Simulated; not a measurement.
An input:

Input:
```yaml
crystal:
  lattice:
    - [0.0, 2.819655, 2.819655]
    - [2.819655, 0.0, 2.819655]
    - [2.819655, 2.819655, 0.0]
  atoms:
    - { symbol: Cl, position: [0.0, 0.0, 0.0] }
    - { symbol: Na, position: [0.5, 0.5, 0.5] }
kpoints:
  mp_grid: { grid: [7, 7, 7] }
basis: { xc_grid: 2 }
hamiltonian:
  xc: pbesol
  pseudopotentials: { kind: paw }
scf:
  occupations: { method: gaussian, width: 0.05 }
relax:
  f_tol: 0.02
  max_steps: 150
  cell: {}
output: { eigenvalues: true }
```

**Question.** How many symmetry operations and irreducible k-points will the run report?

**Answer.** 48 operations, 20 of 343 k-points.

**Question.** With a cutoff of 420 eV, how many plane waves at Γ?

**Answer.** 893.

It took around 5 core-seconds (rough) on shared server cores.

Space group Fm-3m (rock salt). The cell was relaxed with PBEsol under the symmetry of its start.

Potentials: the later of the program's two PAW sets.

The program is a plane-wave DFT code.
